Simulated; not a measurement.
PbS (rock salt)

```
CELL_PARAMETERS angstrom
      0.00000     6.00905     6.00905
      3.00453     0.00000     3.00453
      3.00453     3.00453     0.00000
ATOMIC_POSITIONS crystal
  Pb 0.00000 0.00000 0.00000
  Pb 0.50000 0.00000 0.00000
  S  0.25000 0.50000 0.50000
  S  0.75000 0.50000 0.50000
```

The atoms are displaced by Q × the pattern below (from a DFPT mode at L = (0.5, 0.0, 0.0), largest move 1; Q in Å), at fixed cell. (q is in reciprocal vectors of the primitive cell; the cell shown is doubled to hold the pattern.)

```csv
atom,x,y,z
S3,0.577,-0.577,-0.577
S4,-0.577,0.577,0.577
```

Atoms not listed stay in place.

The numbers are results of PBE (plane waves to 420 eV, PAW, scalar-relativistic), not measurements. k mesh 5×10×10 (Γ-centred), Fermi-Dirac smearing 0.05 eV. Energies are smeared free energies. PbS was relaxed with its symmetry unable to fall. Spin-orbit coupling is left out, though Pb is heavy. The relaxation of PbS began in Pnma and ended in this group. ΔE is measured from the undisplaced structure.

What ΔE (meV/cell) does the calculation give at Q (Å) = -0.180, -0.120, -0.090, -0.030, 0.030, 0.060, 0.120, 0.180?


| Q (Å) | ΔE (meV/cell) |
|---|---|
| -0.180 | 193.2 |
| -0.120 | 86.2 |
| -0.090 | 48.5 |
| -0.030 | 5.4 |
| 0.030 | 5.4 |
| 0.060 | 21.6 |
| 0.120 | 86.2 |
| 0.180 | 193.2 |

(For displaced atoms, the force is minus the slope of the energy, and its curvature is a force constant, which sets phonon frequencies.)
